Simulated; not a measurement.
Ba2N: what symmetry allows forces and stress to be

```
Ba N
1.0
     1.99540    1.15204    7.35967
    -1.99540    1.15204    7.35967
     0.00000   -2.30409    7.35967
Ba N
2 1
Direct
  0.26690 0.26690 0.26690
  0.73310 0.73310 0.73310
  0.00679 0.00679 0.00679
```

Level of theory: DFT PBE, scalar-relativistic, plane waves, PAW.

Plane waves to 420 eV, a k mesh through Γ of 12×12×12 on the computed 3-atom cell and Gaussian smearing (0.10 eV); no spin polarisation.

This distorted cell has space group R3m, with 6 operations.

Problem. Without a calculation: in which directions can each atom feel a force?

Solution. A force must be left unchanged by every operation that keeps its atom in place, so it lies in the space that those operations leave fixed. Atoms that the group maps onto each other feel forces of one size.
```json
{"atom": "Ba1", "site symmetry": "3m", "operations at the site": "6", "equivalent to atom": "1", "allowed force (Cartesian)": "along (0.00, 0.00, 1.00)"}
{"atom": "Ba2", "site symmetry": "3m", "operations at the site": "6", "equivalent to atom": "2", "allowed force (Cartesian)": "along (0.00, 0.00, 1.00)"}
{"atom": "N3", "site symmetry": "3m", "operations at the site": "6", "equivalent to atom": "3", "allowed force (Cartesian)": "along (0.00, 0.00, 1.00)"}
```

That leaves 3 independent force components of 9, tied by 1 condition that the forces sum to zero, so 2 remain. A relaxation in this cell that keeps the symmetry moves the atoms in these directions alone.

Problem. And the stress tensor?

Solution. It must be invariant under the point group, which leaves 2 independent components: yz, xz, xy vanish; xx = yy.

Problem. Do the computed values obey this?

Solution. Yes. Forces (eV/Å):
```
Ba1  0.000  0.000  0.164
Ba2  0.000  0.000  0.569
N3   0.000  0.000 -0.733
```

Stress (GPa, compression positive, xx yy zz yz xz xy): 1.11 1.11 1.75 0.00 0.00 0.00. The program imposes the same operations on density, forces and stress, so this confirms the analysis and is no independent test of the calculation.

Time and hardware: the PBE single point behind this (3 atoms in its input) took 28 s (wall time) on one thread (processor not recorded). The program was a development build.
